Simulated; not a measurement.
## InRuC4N4 and its competing phases

Theory: DFT PBE, scalar-relativistic, plane waves, PAW. Settings: cutoff 420 eV, Γ-centred meshes spaced at most about 0.3 Å⁻¹ (2π included), Gaussian smearing. Spin is collinear in cells that carry moments; the others ran without spin or lost their moments.

The zero of energy is the elements' standard structures at the same level (N₂ as a molecule); no fitted shifts are applied.

All energies are static (0 K, no zero-point motion). The reference form of C is held partly by dispersion forces, which this level lacks. Another magnetic order may lie lower.

The competitors are the elements and 10 reference phases of this chemical system (from databases or known types, among them C2N3, C3N4, CN, In2C3N6, In3Ru, InCN2, InN, InRu), relaxed at the same level; other known phases may be missing.

The candidate was reached from: two interpenetrating cyanide-bridged diamond nets.

```cif
data_structure
_symmetry_space_group_name_H-M 'P-43m'
_symmetry_Int_Tables_number 215
_cell_length_a 6.2010
_cell_length_b 6.2010
_cell_length_c 6.2010
_cell_angle_alpha 90.000
_cell_angle_beta 90.000
_cell_angle_gamma 90.000
_cell_volume 238.44
loop_
_atom_site_label
_atom_site_type_symbol
_atom_site_symmetry_multiplicity
_atom_site_Wyckoff_symbol
_atom_site_fract_x
_atom_site_fract_y
_atom_site_fract_z
_atom_site_occupancy
In1 In 1 a 0.00000 0.00000 0.00000 1
Ru1 Ru 1 b 0.50000 0.50000 0.50000 1
C1 C 4 e 0.20112 0.20112 0.20112 1
N1 N 4 e 0.31014 0.31014 0.31014 1
```

Question: Is it stable, and against what?

Answer: Not stable. Its formation energy is 0.677 eV/atom. The lowest competing mixture at this composition is this:

| phase | space group | source | share of atoms | ΔE_f (eV/atom) |
| --- | --- | --- | --- | --- |
| Ru | - | element | 0.0667 | 0.000 |
| C | - | element | 0.4000 | -0.0002 |
| N₂ gas | - | element | 0.4000 | 0.000 |
| In3Ru | P4_2/mnm (No. 136) | Materials Project | 0.1333 | -0.141 |

The lowest database cell of C (-0.0002) lies slightly below the reference, hence the non-zero entry.

The mixture lies at -0.019 eV/atom, and the candidate lies 0.70 eV/atom above it. The candidate matches no cell in the subsets of the Crystallography Open Database and the Materials Project at hand. Such a cell could exist only far from equilibrium. It carries parallel moments up to 1.5 μB.
